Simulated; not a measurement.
An unnamed-code run. Input:

Unnamed-code input:
```yaml
crystal:
  lattice:
    - [0.0, 3.1299998051, 3.1299998051]
    - [3.1299998051, 0.0, 3.1299998051]
    - [3.1299998051, 3.1299998051, 0.0]
  atoms:
    - { symbol: Se, position: [0.75, 0.75, 0.75] }
    - { symbol: Hg, position: [0.0, 0.0, 0.0] }
kpoints:
  mp_grid: { grid: [11, 11, 11] }
  band_path:
    path:
      - [[0.0, 0.0, 0.0], [0.5, 0.0, 0.5], [0.625, 0.25, 0.625]]  # Γ-X-U
      - [[0.375, 0.375, 0.75], [0.0, 0.0, 0.0], [0.5, 0.5, 0.5], [0.5, 0.25, 0.75], [0.5, 0.0, 0.5]]  # K-Γ-L-W-X
    npoints: 18
basis: { xc_grid: 2 }
hamiltonian:
  xc: pbe
  pseudopotentials: { kind: paw }
scf:
  n_extra_bands: 8
  convergence: { dr2_threshold: 0.0000000001 }
  occupations: { method: gaussian, width: 0.05 }
checkpoint: { write: metal.run }
output:
  forces: true
  stress: true
  eigenvalues: true
  cutoff_correction: 700 eV
  dos:
    e_range: [-15.0, 12.0]
    de: 0.05
    nscf_kmesh: { grid: [17, 17, 17] }
    projected: { site_lists: { cell: [Hg, Se] } }
```

Output (shortened):

```
Pseudopotentials: kind: paw
Pseudopotential: Se, paw, valence charge 16
Pseudopotential: Hg, paw, valence charge 20
Functional definition: PBE
Crystal: 2 atoms, lattice volume = 61.329 Å³
Basis set: ecut = 420 eV, 1243 PW (Γ), exchange–correlation on 60×60×60 points (8 copies of the dense FFT grid, shifted against one another)
Bands: 26, of which v1, the nominal top of the filled ones, is band 18 counted from 1 (17 counted from 0)
Symmetry: 24 space group operations
Space group: F-43m (ITA 216), of the structure as read, at distance tolerance 3.9e-5 Å
k-points: 56 of 1331 (time reversal used)
Initial wavefunctions: pseudopotential atomic-orbital guess
Eigensolver: davidson
Functional: x = pbe(κ = 0.804, μ = 0.2195149727645171), c = pbe(β = 0.06672455060314922)
SCF iter   1: F=—  HF=-19282.958816 eV  |F-HF|=—  |Δ(HF+E_count)|=         —  Δρ=1.42e-3  dr2=2.30e-3  ethr=1.77e-3  ⟨swp⟩=5.8  Hψ=6602  notcnv=0  defer=17
all-band conjugate gradients solve this SCF's bands
preconditioner: auto → none
SCF iter   2: F=—  HF=-19282.959411 eV  |F-HF|=—  |Δ(HF+E_count)|=   5.95e-4  Δρ=5.74e-4  dr2=2.43e-4  ethr=6.39e-6  ⟨swp⟩=2.0  Hψ=2610  notcnv=0  defer=188
SCF iter   3: F=—  HF=-19282.959451 eV  |F-HF|=—  |Δ(HF+E_count)|=   4.08e-5  Δρ=2.49e-4  dr2=3.98e-5  ethr=6.74e-7  ⟨swp⟩=2.2  Hψ=2011  notcnv=0  defer=188
SCF iter   4: F=—  HF=-19282.959514 eV  |F-HF|=—  |Δ(HF+E_count)|=   6.26e-5  Δρ=9.49e-5  dr2=6.24e-6  ethr=1.11e-7  ⟨swp⟩=2.0  Hψ=1721  notcnv=0  defer=188
SCF iter   5: F=—  HF=-19282.959523 eV  |F-HF|=—  |Δ(HF+E_count)|=   8.61e-6  Δρ=1.68e-5  dr2=1.69e-7  ethr=1.73e-8  ⟨swp⟩=2.0  Hψ=1768  notcnv=0  defer=188
SCF iter   6: F=—  HF=-19282.959529 eV  |F-HF|=—  |Δ(HF+E_count)|=   6.93e-6  Δρ=4.89e-6  dr2=1.07e-8  ethr=4.70e-10  ⟨swp⟩=2.0  Hψ=2019  notcnv=0  defer=188
SCF iter   7: F=—  HF=-19282.959529 eV  |F-HF|=—  |Δ(HF+E_count)|=   4.79e-8  Δρ=4.68e-7  dr2=1.16e-10  ethr=2.96e-11  ⟨swp⟩=2.1  Hψ=1807  notcnv=0  defer=188
SCF iter   8: F=-19282.959529 eV  HF=-19282.959529 eV  |F-HF|=3.64e-12  |Δ(HF+E_count)|=  1.67e-10  Δρ=7.06e-8  dr2=2.24e-12  ethr=1.00e-12  ⟨swp⟩=8.8  Hψ=6677  notcnv=0
SCF 1 converged in 8 iterations: F = -19282.959529 eV  dr2 = 2.24e-12
NSCF: frozen V_eff on 110 k-points
NSCF: frozen V_eff on 165 k-points
SCF converged after 8 iterations
Free energy (F): -19282.959529 eV
Harris-Foulkes:  -19282.959529 eV  (|F-HF|=3.64e-12)
Internal energy: -19282.959460 eV  (E = F + TS)
E sigma→0 (E₀):  -19282.959495 eV
Entropy (-TS):   -0.000069 eV (-0.035 meV/atom)
Estimated correction to a cutoff of 700 eV: -0.002870 eV
Fermi energy:    7.501969 eV
--- Per-component energies (eV) ---
  E_band       = -908.610540
  E_kinetic    = 720.191866
  E_local      = -5978.722369  (includes V_loc(G=0)·N_el)
  E_nonlocal   = -522.178356
  E_hartree    = 2726.682010
  E_xc         = -323.465085
  E_vxc        = -358.899953  (∫ρ·V_xc dr)
  E_paw        = -11855.960035  (= ΣΔE_a)
  E_vpaw       = -222.366077  (= ΣTr[D̂ρ^β])
  E_aug_tail   = 0.000330  (compensation charges beyond the density's cutoff)
  E_ewald      = -4049.507821
  E_smearing   = -0.000069  (= −TS)
  E_closure    =  0.000000  (closes the sum)
  Σ components = -19282.959529   (vs F -19282.959529, Δ=0.00e0)
  [band-id]    e_kinetic+e_local+e_nonlocal+2·e_hartree+e_vxc+e_vpaw+e_augmentation_tail = -908.610539   (vs E_band -908.610540, Δ=7.70e-7)
--- Forces (eV/Å), atoms counted from 1 ---
  atom   1  Se     0.00000000     0.00000000     0.00000000
  atom   2  Hg     0.00000000     0.00000000     0.00000000
  max |Σ_I F_I| component: 4.63e-17 eV/Å
--- Stress (GPa, compression-positive) ---
        0.000031       0.000000       0.000000
        0.000000       0.000031       0.000000
        0.000000       0.000000       0.000031
  P = ⅓ Tr σ = 0.0000 GPa (0.000 kbar)
  The stress holds the Pulay correction. Without it, at fixed plane waves, as pw.x and ABINIT print it: P = -0.0281 GPa
  The stress includes an estimate of the error left by incomplete SCF convergence (largest component  0.0000 GPa; it does not cover the PAW one-centre terms).
--- Band table (eV; the first three rows and the last of 56) ---
  k-point 0: bands = ["-106.6729", "-55.1405", "-55.1405", "-55.1405", "-39.7748", "-39.7748", "-39.7748", "-39.7726", "-39.7726", "-5.4023", "0.8004", "0.8004", "0.8004", "1.4046", "1.4046", "6.4479", "7.4839", "7.4839", "7.4839", "13.0803", "13.0803", "13.0803", "15.8238", "18.6738", "18.6738", "19.2842"]
  k-point 1: bands = ["-106.6729", "-55.1405", "-55.1405", "-55.1405", "-39.7748", "-39.7748", "-39.7748", "-39.7726", "-39.7726", "-5.3729", "0.8142", "0.8142", "0.8162", "1.4036", "1.4036", "5.9624", "7.4114", "7.4114", "7.8494", "12.8358", "13.1867", "13.1867", "16.4126", "18.0938", "18.0938", "18.8708"]
  k-point 2: bands = ["-106.6729", "-55.1405", "-55.1405", "-55.1405", "-39.7748", "-39.7748", "-39.7748", "-39.7725", "-39.7725", "-5.2931", "0.8498", "0.8498", "0.8771", "1.4034", "1.4034", "5.1102", "7.2256", "7.2256", "8.3083", "12.6509", "13.4359", "13.4359", "17.1285", "17.6322", "17.6322", "18.9498"]
  k-point 55: bands = ["-106.6729", "-55.1406", "-55.1406", "-55.1405", "-39.7749", "-39.7748", "-39.7748", "-39.7725", "-39.7725", "-4.8901", "1.0504", "1.1166", "1.3440", "1.3859", "1.8667", "2.6939", "5.1132", "5.5443", "10.7570", "12.5659", "13.6450", "15.1755", "16.9481", "19.2025", "20.1675", "20.3885"]
  band table: 26 of 26 bands, residual norms ≤ 1.0e-3 eV
```

Cost: very roughly 30 core-seconds on shared cores.

The cell was relaxed with PBE under the symmetry of its start. Spin–orbit coupling is left out wherever it is not named.

Potentials: the later of the program's two PAW sets.

The unnamed code is a plane-wave DFT program.
